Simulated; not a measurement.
**Zr₂O: computed property card**

Zr$_{2}$O:
```cif
data_OZr2
_chemical_formula_sum 'Zr2 O1'
_space_group_name_H-M_alt 'P 1'
_space_group_IT_number 1
_cell_length_a 5.76237
_cell_length_b 5.76237
_cell_length_c 5.76237
_cell_angle_alpha 31.934
_cell_angle_beta 31.934
_cell_angle_gamma 31.934
loop_
_space_group_symop_operation_xyz
  'x, y, z'
loop_
_atom_site_label
_atom_site_type_symbol
_atom_site_fract_x
_atom_site_fract_y
_atom_site_fract_z
_atom_site_occupancy
Zr1 Zr 0.75474 0.75474 0.75474 1
Zr2 Zr 0.24526 0.24526 0.24526 1
O1 O 0.00000 0.00000 0.00000 1
```

Space group R-3m (No. 166); conventional cell a = 3.1703 Å, b = 3.1703 Å, c = 16.3918 Å, α = 90.00°, β = 90.00°, γ = 120.00°.

Method: DFT-r²SCAN with PAW potentials. Geometry: relaxed at this level of theory. Other levels are named where they apply.

Cell and energy:

```
Property                                                        Value
-----------------------------------------------------  --------------
Volume per atom                                              15.85 Å³
Density                                                    6.93 g/cm³
Formation energy from the elements (no fitted shifts)  -1800 meV/atom
```

Electronic structure:

```
Property                                                                    Result
------------------------------------  --------------------------------------------
Electronic character                                             metallic (no gap)
Density of states at the Fermi level  0.38 states/eV per atom (mean over ±0.08 eV)
```

Mechanics:

```
Quantity                              Value
----------------------------------  -------
Bulk modulus (Birch–Murnaghan fit)  160 GPa
Pressure derivative B′                  4.0
```

Charges:

```
Item                         Value
-------------  -------------------
Bader charges  Zr +0.75, O -1.51 e
```

The start of the workflow was typed in or built on a structure type; neither database checked (COD, Materials Project) lists it. Its standing as an ambient phase is unchecked. The cell was relaxed with r²SCAN under the symmetry of its start; its stability against distortions is not shown here. No spin polarisation was allowed. The volume moved by -19 % from the start of the relaxation. The references are the lowest solids computed at this level, not always the standard phases (solids in place of the gases). Scalar-relativistic: spin–orbit coupling is off unless named, which matters more the heavier the elements.

Potentials: the earlier of the program's two PAW sets. The files were generated under PBE; for other functionals the program regenerates the frozen cores, and for LDA and PBEsol the local potential too.
